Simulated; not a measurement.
**LaHfO and its competing phases**

These are results of an electronic-structure code, DFT PBE, scalar-relativistic, plane waves, PAW, not measurements. All cells share a 420 eV cutoff and Γ-centred k meshes spaced at most about 0.3 Å⁻¹ (about 0.25 or finer for metals, 2π included). No spin polarisation.

Energies over the elements count from the elements' standard structures at the same level (O₂ as a molecule), with no fitted energy shifts.

Temperature and zero-point effects are left out. Spin–orbit coupling, which can matter for Hf, is left out. In LaHfO P-6m2 an odd number of electrons in the primitive cell allows no gap without spin; a larger cell or a magnetic state could open one. A magnetic state wasn't ruled out in cells without spin, among them LaHfO P-6m2.

The competitors are the elements and 5 reference phases of this chemical system (from databases or known types: HfO2, La2Hf2O7, La2O3, LaO, LaO2), relaxed at the same level; other known phases may be missing.

The candidate was reached from: GdNiAs type (P-6m2).

```xyz
3
Lattice="3.8331 0.0000 0.0000 -1.9165 3.3196 0.0000 0.0000 0.0000 6.4548" Properties=species:S:1:pos:R:3 pbc="T T T"
La    1.9165    1.1065    0.0000
Hf    0.0000    0.0000    3.2274
O     0.0000    2.2130    0.0000
```

The lowest competing mixture at this composition:

```json
{"phase": "La", "space group": "-", "source": "element", "share of atoms": "0.1111", "ΔE_f (eV/atom)": "0.000"}
{"phase": "Hf", "space group": "-", "source": "element", "share of atoms": "0.3333", "ΔE_f (eV/atom)": "-0.0012"}
{"phase": "La2O3", "space group": "Ia-3 (No. 206)", "source": "COD", "share of atoms": "0.5556", "ΔE_f (eV/atom)": "-3.419"}
```

The lowest database cell of Hf (-0.0012) lies slightly below the reference, hence the non-zero entry.

Q: What are the hull's energy here, the candidate's formation energy and its margin?

A: The hull lies at -1.900 eV/atom, the weighted sum of the last column. The candidate has -0.789 eV/atom, which is 1.11 eV/atom above it. The candidate matches no cell in the subsets of the Crystallography Open Database and the Materials Project at hand. The margin is far too high for a likely synthesis.
